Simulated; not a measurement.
(100) slab cut from the bulk of TaRu, 15 Å of vacuum:

```xyz
9
Lattice="3.1737 0.0000 0.0000 0.0000 3.1737 0.0000 0.0000 0.0000 27.6947" Properties=species:S:1:pos:R:3 pbc="T T T"
Ta    1.5868    1.5868    7.5000
Ru    0.0000    0.0000    9.0868
Ta    1.5868    1.5868   10.6737
Ru    0.0000    0.0000   12.2605
Ta    1.5868    1.5868   13.8473
Ru    0.0000    0.0000   15.4342
Ta    1.5868    1.5868   17.0210
Ru    0.0000    0.0000   18.6078
Ta    1.5868    1.5868   20.1947
```

The calculation used DFT PBE, scalar-relativistic, plane waves, PAW. Cutoff 420 eV; k points 11×11×1 on the computed 9-atom cell (Γ-centred); Gaussian smearing, width 0.10 eV; no spin polarisation. The cell repeats along c with a dipole correction in the vacuum.

This base run converges in 11 iterations with a largest force of 0.576 eV/Å and a work function of 4.57 eV on the top face.

Settings are then changed, some of them on purpose to poor values; changes count from the base run. The slab isn't stoichiometric, so no surface energy is given.

(1) What happens with k mesh 2×2×1?

(2) What happens with field of 0.1 V/Å along c?

(3) What happens with functional r2SCAN (500 eV)?

(4) What happens with isolated along c?

(5) What happens with mixing β = 0.02?

Settings at which electrons spill into the vacuum are left out.

Spin-orbit coupling is left out, which matters for the bands of heavy elements.

## Answers

(1) It converges in 16 iterations; ΔE at zero smearing (meV/atom) +354.8, Δφ top (eV) +0.10, largest force (eV/Å) 0.321.

(2) It converges in 11 iterations; ΔE at zero smearing (meV/atom) -0.5, largest force (eV/Å) 0.584.

(3) It converges in 11 iterations; Δφ top (eV) +0.09, largest force (eV/Å) 0.679.

(4) It converges in 11 iterations; ΔE at zero smearing (meV/atom) 0.0, Δφ top (eV) 0.00, largest force (eV/Å) 0.576.

(5) It converges in 11 iterations; ΔE at zero smearing (meV/atom) 0.0, Δφ top (eV) 0.00, largest force (eV/Å) 0.576.

Wall times: PBE cell relaxation (2 atoms), 5.9 s; PBE single point (7 runs, 9 atoms), 2 to 20 s each; r2SCAN single point (9 atoms), 28 s. They ran on 4 threads of Arm Neoverse V1. Launch command: `dft run input.yaml --threads 4 --pin off --max-ram 9216MiB --backend cpu --events-out ev --progress --plain --runs-dir out`. The times give a sense of scale, and aren't a controlled comparison. The hosts were shared with other jobs. The program was a development build.
